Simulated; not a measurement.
Settings compared: BaGaGeH

The command:

```bash
dft run input.yaml --threads 1 --pin off --max-ram 2560MiB --backend cpu --events-out ev --progress --plain --runs-dir out
```

input.yaml:

```yaml
crystal:
  lattice:
    - [2.16719, 3.753682, 0.0]
    - [-2.16719, 3.753682, 0.0]
    - [0.0, 0.0, 5.189475]
  atoms:
    - { symbol: Ge, position: [0.3333, 0.3334, 0.4437] }
    - { symbol: Ba, position: [0.0, 0.0, 0.0] }
    - { symbol: Ga, position: [0.6667, 0.6666, 0.5432] }
    - { symbol: H, position: [0.6667, 0.6666, 0.873] }
  symmetry: { tolerance: 0.0003 }
kpoints:
  mp_grid: { grid: [5, 5, 4], shift: [0, 0, 0] }
magnetization:
  spin_polarized: false
scf:
  occupations: { method: fermi_dirac }
hamiltonian:
  pseudopotentials: { kind: paw }
  xc: r2scan
basis:
  ecutwfc: 500
output:
  forces: true
  stress: true
  eigenvalues: true
```


The smearing width isn't typed, so it takes its default of 0.1 eV.

Output of this run (shortened):

```
Warning: the atoms were moved onto the symmetric positions of the space group found under crystal.symmetry.tolerance 3.0e-4 (fractional; no operation is sought that the atoms, as they stand i […]
Pseudopotentials: kind: paw
Pseudopotential: Ge, paw, valence charge 14, recommended cutoff 500 eV (meta_gga), Ge.paw
Pseudopotential: Ba, paw, valence charge 10, recommended cutoff 500 eV (meta_gga), Ba.paw
Pseudopotential: Ga, paw, valence charge 13, recommended cutoff 500 eV (meta_gga), Ga.paw
Pseudopotential: H, paw, valence charge 1, recommended cutoff 500 eV (meta_gga), H.paw
Functional definition: r2SCAN
  exchange = r2scan_x(k0 = k0, k1 = k1, a1 = a1)
  correlation = r2scan_c
Crystal: 4 atoms, lattice volume = 84.432 Å³
Basis set: ecut = 500 eV, 2173 PW (Γ), exchange–correlation on 128×128×160 points (64 copies of the dense FFT grid, shifted against one another)
[… 15 lines left out …]
Initial density: superposition of atomic densities (neutral atoms: chi_scale 0, normalization atom), corrected by the library's trained network
Functional: x = r2scan, c = r2scan; τ floored in thin density (d = 2e-4 eV/Å³)
SCF iter   1: F=—  HF=-14075.950098 eV  Δρ=7.06e-3  dr2=4.58e-2  dr2_τ=8.43e-3
SCF iter   2: F=—  HF=-14076.009454 eV  Δρ=2.51e-3  dr2=8.14e-3  dr2_τ=2.42e-4
SCF iter   3: F=—  HF=-14076.008044 eV  Δρ=1.63e-3  dr2=2.43e-3  dr2_τ=7.64e-5
SCF iter   4: F=—  HF=-14076.007941 eV  Δρ=3.49e-4  dr2=6.38e-5  dr2_τ=3.97e-6
SCF iter   5: F=—  HF=-14076.007966 eV  Δρ=1.51e-4  dr2=1.74e-5  dr2_τ=4.83e-7
SCF iter   6: F=—  HF=-14076.007971 eV  Δρ=4.81e-5  dr2=2.01e-6  dr2_τ=3.91e-8
SCF iter   7: F=-14076.007972 eV  HF=-14076.007972 eV  Δρ=6.71e-6  dr2=3.91e-8  dr2_τ=2.97e-9
SCF 1 converged in 7 iterations: F = -14076.007972 eV  dr2 = 3.91e-8
SCF converged after 7 iterations
Free energy (F): -14076.007972 eV
Harris-Foulkes:  -14076.007972 eV  (|F-HF|=2.03e-8)
Internal energy: -14076.005482 eV  (E = F + TS)
E sigma→0 (E₀):  -14076.006727 eV
Entropy (-TS):   -0.002490 eV (-0.622 meV/atom)
Fermi energy:    8.863639 eV
--- Per-component energies (eV) ---
  E_band       = -242.781437
  E_kinetic    = 410.006846
  E_local      = -5119.755800  (includes V_loc(G=0)·N_el)
  E_nonlocal   = 902.603359
  E_hartree    = 2311.706838
  E_xc         = -298.936998
  E_vxc        = -289.176265  (∫ρ·V_xc dr)
  E_paw        = -9288.870135  (= ΣΔE_a)
  E_vpaw       = -784.519236  (= ΣTr[D̂ρ^β])
  E_aug_tail   = -0.000485  (compensation charges beyond the density's cutoff)
  E_vtau       = 14.639584  (kinetic-family band-sum trace: ∫τ·v_τ [+ j·A + Jᵃ·Aᵃ] dr)
  E_ewald      = -2991.090687
  E_core_change = -1.668420  (= ΣΔE_core)
  E_smearing   = -0.002490  (= −TS)
  Σ components = -14076.007972   (vs F -14076.007972, Δ=0.00e0)
--- Forces (eV/Å), atoms counted from 1 ---
  atom   1  Ge     0.000000     0.000000     0.004083
  atom   2  Ba     0.000000     0.000000    -0.051326
  atom   3  Ga     0.000000    -0.000000     0.051176
  atom   4  H      0.000000     0.000000    -0.003919
  max |Σ_I F_I| component: 1.38e-5 eV/Å
--- Stress (GPa, compression-positive) ---
        0.146169       0.000000      -0.000000
        0.000000       0.146169      -0.000000
        0.000000       0.000000       0.433354
  P = ⅓ Tr σ = 0.2419 GPa (2.419 kbar)
```

The same input was run again with these changes:

1. `hamiltonian.pseudopotentials` { kind: paw } → { kind: nc }; `magnetization` { spin_polarized: false } → { spin_polarized: true } (starts: flip); `scf.lower_state_search` default → full; typed moments: none
2. `basis.ecutrho_ratio` default → 12; `crystal.symmetry` { tolerance: 0.0003 } → { detect: false }
3. `scf.convergence.dr2_threshold` default → 0.0001; `scf.initial_density.chi_scale` default → 0.0
4. `hamiltonian.xc` r2scan → lda+u; `scf.max_iter` default → 60

```tsv
run	end	SCF iterations	P (GPa)	max force component (eV/Å)	moment (μB)	ΔE(σ→0) (meV/atom)
base	converged	7	0.24	0.051	–	0
1	cut by time	13	–	–	–	–
2	converged	7	0.24	0.051	–	0.00
3	converged	6	0.25	0.051	–	0.00
4	input refused	0	–	–	–	–
```

Energies are compared only where functional, datasets, charge and starting cell are the same.

Run 3: the SCF threshold is loose for forces; the printed levels are not confirmed.

The base run took 8.3 s on 1 thread of Arm Neoverse V2, with other jobs on the host, peak memory 0.5 GiB, from the program's own first density.
